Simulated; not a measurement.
RaS, relaxed from a CuPt-type start to space group Fm-3m (read at 0.02 Å)

Level of theory: DFT, r²SCAN, scalar-relativistic, no spin polarisation; plane waves to 600 eV with PAW datasets, 6×6×6 k-mesh, Gaussian smearing of 0.05 eV. The datasets are the program's generated set soft_2.

```xyz
2
Lattice="2.3389 1.3504 3.8263 -2.3389 1.3504 3.8263 0.0000 -2.7007 3.8263" Properties=species:S:1:pos:R:3 pbc="T T T"
Ra    0.0000    0.0000    5.7394
S     0.0000    0.0000    0.0000
```

This is a trial structure: the heavier alkaline earths' oxides and chalcogenides take the rock-salt structure.

The cell is relaxed to zero pressure at this level.

Path: Γ–T–H2 | H0–L–Γ–S0 | S2–F–Γ, with Γ = (0.000, 0.000, 0.000), T = (0.500, 0.500, 0.500), H2 = (0.750, 0.250, 0.500), H0 = (0.500, -0.250, 0.250), L = (0.500, 0.000, 0.000), S0 = (0.375, -0.375, 0.000), S2 = (0.625, 0.000, 0.375), F = (0.500, 0.000, 0.500) in reciprocal vectors of the calculation's cell.

Question: Is it a metal or an insulator, and if it has a gap, where are the band edges on this path?

Answer: An insulator with a gap of 2.78 eV on the path, the valence band topping at F and the conduction band bottoming at F; the smallest direct gap is 2.78 eV.

Levels between -5 and 3 eV from the Fermi level at the path's named points:
| point | below E_F (eV) | above E_F (eV) |
| --- | --- | --- |
| Γ | -1.40 -1.40 -1.40 | 2.08 |
| T | -3.15 -2.25 -2.25 |  |
| H2 and H0 | -2.37 -1.57 -1.56 |  |
| L | -3.15 -2.26 -2.26 |  |
| S0 and S2 | -2.14 -1.81 -1.58 | 2.48 |
| F | -1.53 -1.39 -1.39 | 1.39 |

Formal charges Ra²⁺, S²⁻ balance and leave closed shells on every ion, so a band insulator is expected, and the gap is 2.78 eV.

Run time: 24 s on 2 threads of Arm Neoverse V1, with other jobs on the host, peak memory 0.87 GiB.

Semilocal functionals underestimate band gaps, commonly by a third or more. No spin–orbit coupling, a notable omission for heavy elements.
